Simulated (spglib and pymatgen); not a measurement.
```cif
data_P4Ru2
_chemical_formula_sum 'P4 Ru2'
_space_group_name_H-M_alt 'Pnnm'
_space_group_IT_number 58
_space_group_name_Hall '-P 2 2n'
_cell_length_a 5.11012
_cell_length_b 5.90023
_cell_length_c 2.89752
_cell_angle_alpha 90.000
_cell_angle_beta 90.000
_cell_angle_gamma 90.000
loop_
_atom_site_label
_atom_site_type_symbol
_atom_site_symmetry_multiplicity
_atom_site_Wyckoff_symbol
_atom_site_fract_x
_atom_site_fract_y
_atom_site_fract_z
_atom_site_occupancy
P1 P 4 g 0.16232 0.37381 0.00000 1
Ru1 Ru 2 a 0.00000 0.00000 0.00000 1
```

Problem. How many optical modes are there at Γ, of which symmetry, and which show in IR and Raman spectra?

Solution. Point group mmm, 6 atoms in the primitive cell, 18 modes. Γ = 2Ag + 2B1g + B2g + B3g + 2Au + 2B1u + 4B2u + 4B3u. Acoustic: B1u + B2u + B3u. IR active: B1u + 3B2u + 3B3u. Raman active: 2Ag + 2B1g + B2g + B3g. Silent: 2Au. (Labels as in phonopy's character tables, standard setting.)

Problem. Can this crystal be polar, piezoelectric or chiral, and how many independent tensor components has it?

Solution. 
- Point group = mmm
- Centre of inversion = yes
- Chiral (Sohncke) group = no
- Spontaneous polarisation = forbidden
- Dielectric tensor = 3 independent; non-zero ε11, ε22, ε33
- Piezoelectric tensor = all zero
- Elastic tensor = 9 independent; non-zero C11, C12, C13, C22, C23, C33, C44, C55, C66

(Cartesian frame: a along x, b in the xy plane; Voigt indices.)

The structure is the DFT-relaxed one (GGA, GGA+U or r2SCAN) of Materials Project entry mp-1413. Analysis: spglib and pymatgen, 0.01 Å.
